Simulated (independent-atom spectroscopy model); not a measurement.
# Electron backscattering and penetration of PrZn₁₁

Material: PrZn₁₁, density 7.641 g/cm³ (from a DFT-relaxed cell). Simulated by single-scattering Monte Carlo in a thick homogeneous target (6000 tracks per energy, so values carry statistical noise): Dirac partial-wave elastic cross sections of free atoms and continuous slowing down by the Joy-Luo formula, without straggling or secondary electrons. Tracks are followed down to 3 % of the beam energy or 100 eV, whichever is larger.

Input settings:

```yaml
task: "sem"
elements: ["Pr", "Zn"]
counts: [1, 11]
density: 7.641   # g/cm^3
beam_energy: [3, 5, 10]   # keV
tilt: 30   # deg
```

Beam tilt 30° from the normal.

```tsv
beam (keV)	backscatter coefficient	mean exit energy / beam energy	depth holding 99 % of tracks (nm)	median deposition depth (nm)	radius holding 90 % of exits (nm)
3	0.37	0.70	60	17	32
5	0.36	0.71	130	37	71
10	0.38	0.72	370	110	210
```

Run: 0.50 s of CPU time on 1 thread of Intel(R) Xeon(R) Processor @ 2.60GHz (shared host), peak memory 0.87 GiB.
